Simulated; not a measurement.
The start is a generated cell, NiSb placed in the AFLOW prototype AB_tP4_131_c_e (B17, as in PtS). The structure is fully relaxed (lattice and positions, P = 0) with PBE (plane waves to 420 eV, PAW, scalar-relativistic). The first steps use a coarse 9×9×7 k-mesh.

Input geometry:
```
CELL_PARAMETERS angstrom
      3.79363     0.00000     0.00000
      0.00000     3.79363     0.00000
      0.00000     0.00000     4.72308
ATOMIC_POSITIONS crystal
  Ni 0.00000 0.50000 0.00000
  Ni 0.50000 0.00000 0.50000
  Sb 0.00000 0.00000 0.25000
  Sb 0.00000 0.00000 0.75000
```
Spin-polarised start, with parallel moments on Ni.

Task: What pressure does the first self-consistent step give?

Result: +74.3 GPa (positive: the cell is compressed).

Task: By how much does the energy per atom fall from start to end?

Result: 1.85 eV/atom.

Task: How does the volume per atom move from start to end?

Result: +17.7 %, from 16.99 to 20.00 Å³/atom.

Task: How do the shortest distances between atoms change?

Result: The closest pairs of elements (up to four, under 3.6 Å), start → end: Ni–Sb 2.23 → 2.52 Å; Sb–Sb 2.36 → 3.21 Å; Ni–Ni 3.57 → 3.21 Å.

Task: What band gap does the relaxed structure have at this level?

Result: Zero (metallic).

Task: What magnetic moments remain?

Result: Zero (the starting moments vanished).

Task: What does it relax into? Give the structure.

Result: 
Space group P4₂/mmc (No. 131); a = 3.2101 Å, b = 3.2101 Å, c = 7.7633 Å, α = 90.00°, β = 90.00°, γ = 90.00°

```tsv
atom	site	symmetry	x	y	z
Ni	2c	mmm.	0.0000	0.5000	0.0000
Sb	2e	-4m2	0.0000	0.0000	0.2500
```

The space group stays P4₂/mmc (No. 131) (the run could not lower it), with 4 atoms in the primitive cell. Final values are on a 14×14×6 k-mesh of the relaxed cell. No spin polarisation in the result: the starting moments vanished. A magnetic state may lie lower.

The run could not lose the symmetry of its start: the end is stationary, and may be a saddle point rather than a minimum.

All atoms sit on sites fixed by symmetry, so only the cell could relax.

The relaxed structure here is a generated cell of NiSb: the first start was made by placing the elements on the sites of a structure type, and the end was not matched to a known phase here, so it may be hypothetical.
